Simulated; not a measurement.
Computed map of one atom of the cell: Si (space group P6_3/mmc)

Starting cell, Si (space group P6_3/mmc):

```
Si
1.0
    3.83218     0.00000     0.00000
   -1.91609     3.31877     0.00000
    0.00000     0.00000     6.34196
Si
4
Direct
  0.33333   0.66667   0.06308
  0.66667   0.33333   0.93692
  0.66667   0.33333   0.56308
  0.33333   0.66667   0.43692
```

In this cell atom 2 (Si, nearest neighbour Si at 2.353 Å; its periodic images, 3.8 Å or more away, move with it) is moved by u·(0.707, 0.707, 0.000) + v·(0.000, 0.000, 1.000); the rest is frozen.

These are r2SCAN (plane waves to 500 eV, PAW, scalar-relativistic) values and carry that method's errors. k mesh 8×8×4 (Γ-centred), Fermi-Dirac smearing 0.05 eV. Energies are smeared free energies. As the smearing reaches across the gap at some points, energies and forces of such displacements shift with the k mesh and the smearing. Fu and Fv are the components of the force on the atom. Si was relaxed with its symmetry unable to fall. This structure of Si comes from the Materials Project and wasn't matched to a measured cell, so whether it has been observed is unchecked; the measured ambient cells at hand have space group No. 227. ΔE is measured from the undisplaced structure. Axes are in Å.

ΔE (meV/cell), with u across and v down:

| v \ u | -0.350 | -0.233 | -0.117 | 0.000 | 0.117 | 0.233 | 0.350 |
|---|---|---|---|---|---|---|---|
| -0.350 | 1421 | 1334 | 1274 | 1251 | 1281 | 1383 | 1582 |
| -0.233 | 874 | 683 | 552 | 504 | 559 | 741 | 1071 |
| -0.117 | 649 | 371 | 183 | 114 | 192 | 441 | 891 |
| 0.000 | 676 | 322 | 86 | 0 | 97 | 408 | 970 |
| 0.117 | 892 | 473 | 194 | 92 | 206 | 574 | 1242 |
| 0.233 | 1238 | 762 | 446 | 332 | 460 | 879 | 1642 |
| 0.350 | 1650 | 1129 | 786 | 662 | 802 | 1260 | 2103 |

Fu (eV/Å), with u across and v down:

```csv
v \ u,-0.350,-0.233,-0.117,0.000,0.117,0.233,0.350
-0.350,0.84,0.65,0.37,0.00,-0.53,-1.26,-2.19
-0.233,1.84,1.40,0.80,0.00,-0.99,-2.15,-3.53
-0.117,2.69,2.04,1.14,0.00,-1.36,-2.96,-4.80
0.000,3.43,2.58,1.43,0.00,-1.70,-3.69,-6.00
0.117,4.08,3.05,1.68,0.00,-2.01,-4.37,-7.15
0.233,4.63,3.46,1.90,0.00,-2.27,-4.98,-8.18
0.350,5.08,3.77,2.06,0.00,-2.47,-5.47,-9.10
```

Summary:

| Property | Value |
|---|---|
| Principal force constants in the plane (five-point differences of the forces) | 13.4 and 15.1 eV/Å² |
| Centre of the map | a minimum |
| Lowest place on the grid | u = 0.000 Å, v = 0.000 Å (0 meV/cell) |
| Highest place on the grid | u = 0.350 Å, v = 0.350 Å (2103 meV/cell) |

(For displaced atoms, the force is minus the slope of the energy, and its curvature is a force constant, which sets phonon frequencies.)
